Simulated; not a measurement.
One crystal and one scan (energy over volume and axial ratio) at two levels, PBE (plane waves to 420 eV, PAW, scalar-relativistic) and r2SCAN (plane waves to 500 eV, PAW, scalar-relativistic), each from its own relaxed cell and on its own mesh. The cell shown is that of PBE.

RbCl (rock salt)

```
CELL_PARAMETERS angstrom
      0.00000     3.34891     3.34891
      3.34891     0.00000     3.34891
      3.34891     3.34891     0.00000
ATOMIC_POSITIONS crystal
  Cl 0.00000 0.00000 0.00000
  Rb 0.50000 0.50000 0.50000
```

Two coordinates are scanned: the volume, and the ratio of the stretch along z (the conventional c axis) to the stretch across it. Atoms keep their fractional coordinates.

The energy includes the smearing's −TS. RbCl was relaxed with its symmetry unable to fall. Percentages come from the unrounded values. Both scans cover V/V₀ from 0.920 to 1.080 and (c/a)/(c/a)₀ from 0.880 to 1.120.

| quantity | PBE | r2SCAN | PBE − r2SCAN |
|---|---|---|---|
| Lattice constant a (Å) | 6.698 | 6.614 | +0.084 (+1.3 %) |
| Shear modulus C′ = (C11 − C12)/2 (fit, atoms clamped) (GPa) | 13.2 | 17.6 | -4.4 (-25 %) |

PBE gives the higher value for: lattice constant a. PBE gives the lower value for: shear modulus C′. Neither level is exact: the differences show how much the result hangs on the functional.

(A scan under strain: stresses follow from slopes of the energy per volume, elastic moduli from its curvatures.)
